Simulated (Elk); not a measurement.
Structure from Materials Project entry mp-2541 (possibly hypothetical), not relaxed further.

A run on SmTl: DFT, AM05, all-electron APW+lo, Dirac cores, scalar-relativistic bands (Elk 11.2.3 with local patches). The input:

```
tasks
  0
  110
  115
  15

xctype
  30

rgkmax
  8.0

gmaxvr
  16.0

lmaxapw
  10

lmaxo
  7

lmaxi
  3

nrmtscf
  2.0

nempty
  8

epspot
  1e-06

epsengy
  1e-05

maxscl
  120

hmaxvr
  6.0

lradstp
  4

swidth
  0.001

reducebf
  0.5

spinpol
  .true.

tforce
  .true.

sppath
  './'

avec
  6.88622878162 0.00000000000 0.00000000000
  0.00000000000 6.88622878162 0.00000000000
  0.00000000000 0.00000000000 8.03480579359

atoms
  2
  'Sm.in'
  1
  0.000000000000 0.000000000000 0.000000000000   0.000 0.000 -0.500
  'Tl.in'
  1
  0.500000000000 0.500000000000 0.500000000000   0.000 0.000 0.000

ngridk
  9 9 8
```

Sphere radii set in the species files: Sm 2.80, Tl 2.80 bohr.

Messages:

```
Error(init0): requested spin-polarised run with spin-unpolarised
 exchange-correlation functional
```

Q: Is the run sound, and if not, why?

A: No result was made: Error(init0): requested spin-polarised run with spin-unpolarised exchange-correlation functional.

Time and hardware: the Elk run behind this (2 atoms in its input) lasted 0.02 s of wall time on one thread of Intel Xeon Platinum 8375C (Ice Lake). Launch command: `OMP_NUM_THREADS=1 elk`. The host was shared, so the time is rough.
